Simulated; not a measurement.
## CmPd$_{3}$, single point

CmPd$_{3}$ is taken as an experimental structure (space group Pm-3m), 4 atoms in the cell. Source: COD entry 1524326; it may be a high-temperature, high-pressure or metastable form.

The calculation used a development build ahead of 0.2.0, DFT, PBE, PAW, plane waves, scalar-relativistic.

The input:

```yaml
crystal:
  lattice:
    - [4.147, 0.0, 0.0]
    - [0.0, 4.147, 0.0]
    - [0.0, 0.0, 4.147]
  atoms:
    - { symbol: Pd, position: [0.0, 0.5, 0.5], spin: 0.2 }
    - { symbol: Pd, position: [0.5, 0.0, 0.5], spin: 0.2 }
    - { symbol: Pd, position: [0.5, 0.5, 0.0], spin: 0.2 }
    - { symbol: Cm, position: [0.0, 0.0, 0.0], spin: 1.4 }
magnetization:
  spin_polarized: true
hamiltonian:
  xc: pbe
  pseudopotentials: { kind: paw }
basis:
  ecutwfc: 420
kpoints:
  mp_grid: { grid: [7, 7, 7] }
scf:
  occupations: { method: fermi_dirac, width: 0.05 }
  lower_state_search: "off"
output:
  forces: true
  stress: true
  write_density: true
  write_potential: true
  elf: true
  volumetric_format: npy
```

Launched as:
```sh
dft run input.yaml --threads 2 --pin off --max-ram 5120MiB --backend cpu --events-out ev --progress --plain --runs-dir out
```

What the program printed (shortened):

```
Pseudopotentials: kind: paw
Pseudopotential: Pd, paw, valence charge 18, recommended cutoff 420 eV (normal), Pd.paw
Pseudopotential: Cm, paw, valence charge 18, recommended cutoff 420 eV (normal), Cm.paw
Functional definition: PBE
Crystal: 4 atoms, lattice volume = 71.318 Å³
Basis set: ecut = 420 eV, 1365 PW (Γ), exchange–correlation on 60×60×60 points (8 copies of the dense FFT grid, shifted against one another)
Bands: 45, of which v1, the nominal top of the filled ones, is band 36 counted from 1 (35 counted from 0)
Symmetry: 48 space group operations
Space group: Pm-3m (ITA 221), of the structure as read, at distance tolerance 4.1e-5 Å
Magnetic group: BNS 221.92 (UNI 1594), of the structure as read, at distance tolerance 4.1e-5 Å
k-points: 20 of 343
Non-local potential: Pd, projectors of the file, l = 0: 2, l = 1: 2, l = 2: 2, l = 3: 1
Non-local potential: Cm, projectors of the file, l = 0: 3, l = 1: 2, l = 2: 2, l = 3: 3
Initial density: superposition of atomic densities (chi_scale 0.1, normalization cell, long waves kept (reshape's long-wave potential 0.00 eV rms))
Starting moments: Σ|m| = 2 μB on 4 of 4 sites
Initial wavefunctions: pseudopotential atomic-orbital guess
Functional: x = pbe(κ = 0.804, μ = 0.2195149727645171), c = pbe(β = 0.06672455060314922)
SCF iter   1: F=—  HF=-37164.525352 eV  |F-HF|=—  |Δ(HF+E_count)|=         —  Δρ=3.97e-1 (↑3.55e-1 ↓3.97e-1)  dr2=7.23e2  dr2_m=8.00e-1  M=0.417 μB ∫|m|=0.418 μB  β_m=0.30  ethr=3.10e-3  ⟨swp⟩=5.4  Hψ=5416  notcnv=0
preconditioner: auto → Kerker (q_TF=auto, 2.733 Å⁻¹)  [metal: Δε(μ)=0.021 eV  Ē_g=8.016 eV  σ=0.050 eV  W_gap=0.10  n_scr=26 (ndim 8)  ℏωp=29.8 eV  f_vac=0.000  D(μ)=5.74/eV (n_scr^D=80)]
spin=Collinear: Kerker preconditioning applied to the charge; magnetization (m = ρ↑ − ρ↓) channel mixes plain (no charge-response kernel on spin).
SCF iter   2: F=—  HF=-37133.187988 eV  |F-HF|=—  |Δ(HF+E_count)|=    3.13e1  Δρ=3.45e-1 (↑3.45e-1 ↓3.10e-1)  dr2=3.76e2  dr2_m=3.37e-1  M=0.186 μB ∫|m|=0.208 μB  β_m=0.30  ethr=3.10e-3  ⟨swp⟩=4.7  Hψ=5412  notcnv=0  defer=50
SCF iter   3: F=—  HF=-37111.751371 eV  |F-HF|=—  |Δ(HF+E_count)|=    2.14e1  Δρ=1.77e-1 (↑1.08e-1 ↓1.77e-1)  dr2=3.63e0  dr2_m=1.30e1  M=4.389 μB ∫|m|=4.391 μB  β_m=0.30  ethr=3.10e-3  ⟨swp⟩=4.0  Hψ=4238  notcnv=0  defer=10
SCF iter   4: F=—  HF=-37112.429809 eV  |F-HF|=—  |Δ(HF+E_count)|=   6.78e-1  Δρ=1.76e-1 (↑1.76e-1 ↓1.73e-1)  dr2=8.77e-1  dr2_m=1.97e1  M=6.316 μB ∫|m|=6.329 μB  β_m=1.00  ethr=3.10e-3  ⟨swp⟩=2.0  Hψ=3356  notcnv=0  defer=42
SCF iter   5: F=—  HF=-37108.068603 eV  |F-HF|=—  |Δ(HF+E_count)|=    4.36e0  Δρ=4.37e-2 (↑3.89e-2 ↓4.37e-2)  dr2=2.90e-1  dr2_m=1.06e0  M=6.924 μB ∫|m|=6.937 μB  β_m=0.30  ethr=1.22e-3  ⟨swp⟩=2.5  Hψ=4196  notcnv=0  defer=42
SCF iter   6: F=—  HF=-37112.139501 eV  |F-HF|=—  |Δ(HF+E_count)|=    4.07e0  Δρ=3.38e-2 (↑2.62e-2 ↓3.38e-2)  dr2=1.73e-1  dr2_m=5.73e-1  M=6.958 μB ∫|m|=6.972 μB  β_m=0.30  ethr=4.03e-4  ⟨swp⟩=2.3  Hψ=3262  notcnv=0  defer=42
Mixer restart at iter 6: flushing history
spin-set hold released at iteration 6 (site moments contracting): the magnetisation degrees of freedom join the quasi-Newton model from the next iteration; the mixer history was flushed
SCF iter   7: F=—  HF=-37114.169091 eV  |F-HF|=—  |Δ(HF+E_count)|=    2.03e0  Δρ=2.28e-2 (↑2.13e-2 ↓2.28e-2)  dr2=4.50e-2  dr2_m=3.11e-1  M=6.974 μB ∫|m|=6.989 μB  β_m=0.65  ethr=2.40e-4  ⟨swp⟩=2.0  Hψ=3217  notcnv=0  defer=42
SCF iter   8: F=—  HF=-37116.006207 eV  |F-HF|=—  |Δ(HF+E_count)|=    1.84e0  Δρ=4.42e-3 (↑3.12e-3 ↓4.42e-3)  dr2=6.04e-2  dr2_m=1.15e-3  M=7.000 μB ∫|m|=7.016 μB  β_m=0.55  ethr=6.26e-5  ⟨swp⟩=2.7  Hψ=4192  notcnv=0  defer=45
SCF iter   9: F=—  HF=-37115.992919 eV  |F-HF|=—  |Δ(HF+E_count)|=   1.33e-2  Δρ=1.29e-3 (↑8.11e-4 ↓1.29e-3)  dr2=2.91e-3  dr2_m=4.49e-4  M=7.002 μB ∫|m|=7.017 μB  β_m=0.76  ethr=6.26e-5  ⟨swp⟩=2.0  Hψ=3014  notcnv=0  defer=48
SCF iter  10: F=—  HF=-37115.992327 eV  |F-HF|=—  |Δ(HF+E_count)|=   5.92e-4  Δρ=4.71e-4 (↑3.19e-4 ↓4.71e-4)  dr2=5.12e-4  dr2_m=4.22e-5  M=7.004 μB ∫|m|=7.017 μB  β_m=0.88  ethr=4.04e-6  ⟨swp⟩=2.1  Hψ=2811  notcnv=0  defer=48
SCF iter  11: F=—  HF=-37115.992242 eV  |F-HF|=—  |Δ(HF+E_count)|=   8.43e-5  Δρ=2.03e-4 (↑2.03e-4 ↓1.66e-4)  dr2=7.27e-5  dr2_m=5.60e-6  M=7.004 μB ∫|m|=7.017 μB  β_m=0.81  ethr=7.11e-7  ⟨swp⟩=2.2  Hψ=2472  notcnv=0  defer=48
SCF iter  12: F=—  HF=-37115.992229 eV  |F-HF|=—  |Δ(HF+E_count)|=   1.35e-5  Δρ=5.66e-5 (↑3.86e-5 ↓5.66e-5)  dr2=4.88e-6  dr2_m=3.43e-7  M=7.004 μB ∫|m|=7.017 μB  β_m=0.91  ethr=1.01e-7  ⟨swp⟩=2.0  Hψ=2678  notcnv=0  defer=48
SCF iter  13: F=—  HF=-37115.992229 eV  |F-HF|=—  |Δ(HF+E_count)|=   4.33e-7  Δρ=9.04e-6 (↑9.04e-6 ↓7.22e-6)  dr2=2.32e-7  dr2_m=3.72e-9  M=7.005 μB ∫|m|=7.017 μB  β_m=0.95  ethr=6.78e-9  ⟨swp⟩=2.1  Hψ=2683  notcnv=0  defer=48
iter 14 met the thresholds in force, and the SCF goes on: an eigenvalue changes by 1.08 meV, over its tolerance of 0.50 meV (output.eigenvalues, Limitations)
SCF iter  14: F=-37115.992228 eV  HF=-37115.992229 eV  |F-HF|=6.91e-8  |Δ(HF+E_count)|=   2.95e-8  Δρ=4.57e-6 (↑4.57e-6 ↓3.87e-6)  dr2=8.88e-8  dr2_m=3.34e-10  M=7.005 μB ∫|m|=7.017 μB  β_m=0.98  ethr=1.39e-10  ⟨swp⟩=11.7  Hψ=10645  notcnv=0
SCF iter  15: F=-37115.992229 eV  HF=-37115.992229 eV  |F-HF|=2.44e-9  |Δ(HF+E_count)|=   1.61e-8  Δρ=1.35e-6 (↑1.35e-6 ↓1.30e-6)  dr2=5.42e-9  dr2_m=1.69e-10  M=7.005 μB ∫|m|=7.017 μB  ethr=1.23e-10  ⟨swp⟩=5.0  Hψ=9049  notcnv=0
SCF 1 converged in 15 iterations: F = -37115.992229 eV  dr2 = 5.42e-9
  greatest PAW one-centre occupation: 0.999 electrons in one spin orbital (limit 2), on the Pd atom at site 0 (counted from 0), in its partial waves of l = 0
SCF converged after 15 iterations
an eigenvalue changed by more than its tolerance at an iteration that met the thresholds in force, so the SCF went on 1 time: the last check found none over its tolerance
Magnetization: 7.0046 μB (39.5023 up, 32.4977 down)
Absolute magnetization: 7.0174 μB (∫|ρ↑−ρ↓|, with the PAW one-centre terms)
Spin contamination: 0.0420 ħ² per cell (⟨S²⟩ above its minimum at these occupations)
Per-site moments (μB) at R_I (Å): [(0.0416, 1.2096), (0.0416, 1.2096), (0.0416, 1.2096), (6.6463, 1.2096)]
Free energy (F): -37115.992229 eV
Harris-Foulkes:  -37115.992229 eV  (|F-HF|=2.44e-9)
Internal energy: -37115.984092 eV  (E = F + TS)
E sigma→0 (E₀):  -37115.988160 eV
Entropy (-TS):   -0.008137 eV (-2.034 meV/atom)
Fermi energy:    18.703833 eV
--- Per-component energies (eV) ---
  E_band       = -364.724105
  E_kinetic    = 1907.024142
  E_local      = -7188.250156  (includes V_loc(G=0)·N_el)
  E_nonlocal   = 1432.679473
  E_hartree    = 2892.001525
  E_xc         = -684.813952
  E_vxc        = -830.726218  (∫ρ·V_xc dr)
  E_paw        = -25158.442578  (= ΣΔE_a)
  E_vpaw       = -1469.453940  (= ΣTr[D̂ρ^β])
  E_aug_tail   = 0.000648  (compensation charges beyond the density's cutoff)
  E_ewald      = -10316.183194
  E_smearing   = -0.008137  (= −TS)
  E_closure    = -0.000000  (closes the sum)
  Σ components = -37115.992229   (vs F -37115.992229, Δ=0.00e0)
--- Forces (eV/Å), atoms counted from 1 ---
  atom   1  Pd     0.00000000     0.00000000    -0.00000000
  atom   2  Pd     0.00000000    -0.00000000    -0.00000000
  atom   3  Pd     0.00000000    -0.00000000    -0.00000000
  atom   4  Cm    -0.00000000     0.00000000    -0.00000000
  max |Σ_I F_I| component: 1.28e-28 eV/Å
--- Stress (GPa, compression-positive) ---
        1.895392       0.000000       0.000000
        0.000000       1.895392       0.000000
        0.000000       0.000000       1.895392
  P = ⅓ Tr σ = 1.8954 GPa (18.954 kbar)
--- Band table (eV; the first three rows and the last of 40) ---
k-point 0 ↑: bands = ["-65.2549", "-65.2322", "-65.2322", "-32.2000", "-31.0749", "-31.0749", "-31.0749", "-31.0284", "-31.0284", "-31.0284", "-30.8557", "-30.8557", "-30.8557", "-2.2074", "-2.2074", "-2.2074", "12.1727", "13.8574", "13.8574", "14.3126", "14.3991", "14.3991", "14.3991", "16.3360", "16.3360", "16.3360", "16.5620", "16.5620", "16.5620", "16.6059", "16.6059", "16.6059", "16.6404", "17.5584", "17.5584", "18.0256", "18.4670", "18.4670", "18.4670", "22.2213", "22.2213", "22.7575", "22.7575", "22.7575", [...]
k-point 1 ↑: bands = ["-65.2539", "-65.2332", "-65.2322", "-32.2029", "-31.0718", "-31.0718", "-31.0674", "-31.0294", "-31.0294", "-31.0286", "-30.8599", "-30.8577", "-30.8577", "-2.2505", "-2.2114", "-2.2114", "12.4497", "14.0075", "14.0080", "14.4242", "14.4614", "14.5351", "14.5351", "16.1605", "16.2304", "16.2304", "16.4814", "16.5957", "16.5957", "16.5958", "16.7471", "16.7684", "16.7684", "17.4726", "17.6417", "17.9335", "18.1755", "18.1755", "18.4674", "20.9267", "22.0894", "22.4487", "22.4487", "23.3235", [...]
k-point 2 ↑: bands = ["-65.2512", "-65.2359", "-65.2322", "-32.2093", "-31.0637", "-31.0637", "-31.0495", "-31.0327", "-31.0327", "-31.0292", "-30.8706", "-30.8624", "-30.8624", "-2.3452", "-2.2205", "-2.2205", "13.1893", "14.3660", "14.4151", "14.6323", "14.7036", "14.9203", "14.9203", "15.8523", "16.1306", "16.1306", "16.2757", "16.5329", "16.5329", "16.5539", "16.8696", "17.1202", "17.1202", "17.2812", "17.5647", "17.5647", "17.6623", "17.8496", "18.4682", "19.1935", "21.6298", "21.6298", "21.7646", "23.4239", [...]
k-point 19 ↓: bands = ["-65.2103", "-65.2091", "-65.2091", "-31.0699", "-31.0680", "-31.0680", "-30.9627", "-30.9528", "-30.9528", "-30.9519", "-30.7955", "-30.7955", "-28.4716", "0.2611", "0.2749", "0.2749", "14.2765", "14.3434", "14.3434", "14.5148", "15.8598", "15.8598", "15.9906", "16.4802", "16.5969", "16.5969", "16.6892", "16.6892", "17.9509", "17.9509", "18.1930", "18.3782", "20.1190", "20.2725", "20.2725", "20.4699", "20.5001", "20.5001", "20.8032", "21.3742", "21.3785", "21.3785", "21.9350", "21.9350", [...]
```

Among 19 converged runs of this cell from various starts and settings, this end is the lowest found. Sign patterns typed on Pd1 Pd2 Pd3 Cm4: ++++, +--+, +++-, ++--, +000; other orders that fit weren't typed.

Spin–orbit coupling is left out, so orbital moments of the f shell are missing. A semilocal functional without U tends to delocalise d and f electrons. With one magnetic atom in the cell its copies can only be parallel; orders in a larger cell may lie lower.

The run took 4.8 s on 2 threads of Intel(R) Xeon(R) 6975P-C (Granite Rapids) (shared host), peak memory 0.55 GiB.
